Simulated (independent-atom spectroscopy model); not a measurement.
**La₃MgTi₄O₁₂: microprobe k-ratios**

Material: La₃MgTi₄O₁₂, density 5.674 g/cm³ (from a DFT-relaxed cell). k-ratios are calculated against notional pure-element standards by Monte Carlo with 8000 tracks; absorption is included, secondary fluorescence is not, and H to Be give no line. Absorption of lines under 1 keV comes from tables that are poor there, so their k-ratios are uncertain by tens of per cent; lines near an edge of the matrix are ill-defined too.

Beam 20 keV at normal incidence, take-off angle 40°.

```csv
line,mass share (%),k-ratio,k / mass fraction,escaping fraction,mean depth (nm)
La Lα,50.5,0.450,0.89,0.93,440
Mg Kα,2.9,0.00989,0.34,0.23,520
Ti Kα,23.2,0.227,0.98,0.92,450
O Kα,23.3,0.0735,0.32,0.14,540
```

Run: 1.1 s of CPU time on 1 thread of Intel(R) Xeon(R) Processor @ 2.60GHz (shared host), peak memory 0.87 GiB. The time includes the standards where they had not yet been cached.
